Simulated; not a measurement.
Here is the system:

Te₂Mo:
```cif
data_Mo2Te4
_chemical_formula_sum 'Mo2 Te4'
_space_group_name_H-M_alt 'P63/mmc'
_space_group_IT_number 194
_space_group_name_Hall '-P 6c 2c'
_cell_length_a 3.54639
_cell_length_b 3.54639
_cell_length_c 14.25638
_cell_angle_alpha 90.000
_cell_angle_beta 90.000
_cell_angle_gamma 120.000
loop_
_atom_site_label
_atom_site_type_symbol
_atom_site_symmetry_multiplicity
_atom_site_Wyckoff_symbol
_atom_site_fract_x
_atom_site_fract_y
_atom_site_fract_z
_atom_site_occupancy
Mo1 Mo 2 c 0.33333 0.66667 0.25000 1
Te1 Te 4 f 0.66667 0.33333 0.12430 1
```

This is the r²SCAN+D4-relaxed structure.

Q: All from r²SCAN+D4 (plane waves, PAW), unless another level is named. Estimate the Bader charges.

A: Mo +0.68, Te -0.34 e.

Space group P6_3/mmc. The r²SCAN+D4 relaxation kept the symmetry of its start; of distortions, only those at the zone centre were tested. The run is not spin-polarised. Spin–orbit coupling is left out wherever it is not named.

Potentials: the later of the program's two PAW sets.
